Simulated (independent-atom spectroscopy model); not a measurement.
## X-ray reflectivity of NiO / SiC

Model calculation of the specular X-ray reflectivity by Parratt recursion with Névot-Croce roughness and Henke factors; no beam divergence or background; θ is the grazing angle of incidence, not 2θ. Photon energy 10000 eV; layers from the top.

```
layer  density (g/cm³)  thickness (nm)  roughness of its top (nm)
  NiO             5.98              56                       0.19
  SiC             3.21       substrate                       0.21
```

(θ (°), log₁₀ R): (0.060, -0.02), (0.070, -0.02), (0.080, -0.02), (0.090, -0.02), (0.100, -0.03), (0.110, -0.03), (0.120, -0.03), (0.130, -0.04), (0.140, -0.04), (0.150, -0.05), (0.160, -0.05), (0.170, -0.06), (0.180, -0.06), (0.190, -0.07), (0.200, -0.07), (0.210, -0.08), (0.220, -0.09), (0.230, -0.10), (0.240, -0.12), (0.250, -0.14), (0.260, -0.18), (0.270, -0.25), (0.280, -0.38), (0.290, -0.54), (0.300, -0.72), (0.310, -0.85), (0.320, -0.89), (0.330, -1.08), (0.340, -1.23), (0.350, -1.17), (0.360, -1.22), (0.370, -1.45), (0.380, -1.57), (0.390, -1.46), (0.400, -1.44), (0.410, -1.62), (0.420, -1.86), (0.430, -1.83), (0.440, -1.69), (0.450, -1.70), (0.460, -1.90), (0.470, -2.14), (0.480, -2.08), (0.490, -1.92), (0.500, -1.91), (0.510, -2.07), (0.520, -2.34), (0.530, -2.37), (0.540, -2.17), (0.550, -2.09)

The reflectivity stays below one half from 0.28° on. Away from its ends the grid shows 5 minima deeper than 0.02 in log₁₀ R, and log₁₀ R is -2.1 at 0.55°.
